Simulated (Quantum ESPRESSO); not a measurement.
## BP (F-43m) under strain

```
CELL_PARAMETERS angstrom
      0.00000     2.26607     2.26607
      2.26607     0.00000     2.26607
      2.26607     2.26607     0.00000
ATOMIC_POSITIONS crystal
  B  0.00000 0.00000 0.00000
  P  0.25000 0.25000 0.25000
```
The cell was made here from a computed Materials Project entry: atoms relaxed in the unchanged cell (PBE without dispersion, pw.x of a modified build of Quantum ESPRESSO, symmetry kept). The parent is BP in F-43m. Stability against distortions was not tested.

The last row's change in full: strained by +2 % along the cube axis and by -1 % across it, atoms relaxed (PBE, pw.x of Quantum ESPRESSO); the other rows go along the same path.

Method: field gradients by PBE PAW (JTH datasets; density from pw.x of Quantum ESPRESSO, gradients reconstructed from it by a script), 20 Ha, k-mesh 9×9×9 through Γ. Values are those of the named site's first atom. Cores are frozen. Against all-electron runs on small test molecules, this scheme's |Vzz| missed by +19 % on B. P had no test against all-electron runs. Static lattice: thermal averaging is not included.

Unchanged cell: Vzz P (a.u.) = 0.000.

Problem. How do these values move along the path (axial strain (%): -2, -1, +1, +2)?

Solution. 
```
axial strain (%)  Vzz P (a.u.)
----------------  ------------
-2                      -0.014
-1                      -0.007
0                        0.000
+1                       0.008
+2                       0.017
```

As single numbers, gradients under 0.02 a.u. lie near what cutoff and mesh leave (some 0.003 a.u. in our sweeps); these rows share cutoff and mesh counts, so their differences are steadier.
